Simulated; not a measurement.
CeTaN₃:
```
CeTaN3
1.0
    4.03648     0.00000     0.00000
    0.00000     4.03648     0.00000
    0.00000     0.00000     4.03648
Ce Ta N
1 1 3
Direct
  0.00000   0.00000   0.00000
  0.50000   0.50000   0.50000
  0.50000   0.50000   0.00000
  0.50000   0.00000   0.50000
  0.00000   0.50000   0.50000
```

This is the r²SCAN-relaxed structure.

Problem. All from plane-wave PAW r²SCAN, unless another level is named. Predict the Young's modulus.

Solution. 314 GPa.

Problem. Predict the elastic constants (relaxed ions, GPa).

Solution. C11 = 477, C12 = 110, C44 = 94.1.

Space group Pm-3m (cubic perovskite). The start of the workflow was typed in or built on a structure type; neither database checked (COD, Materials Project) lists it. Its standing as an ambient phase is unchecked. Symmetry was held in the r²SCAN relaxation; whether a distortion lowers the energy is not shown. The workflow began spin-polarised and lost its moments. The 4f shell is in the valence. No Hubbard U is applied. A small band overlap can be real or an error of a semilocal functional. As this level gives no gap, shear constants depend on the k-mesh and smearing (Fermi–Dirac, 0.1 eV here). Spin–orbit coupling is left out wherever it is not named.

Potentials: the earlier of the program's two PAW sets. The files were generated under PBE; for other functionals the program regenerates the frozen cores, and for LDA and PBEsol the local potential too.
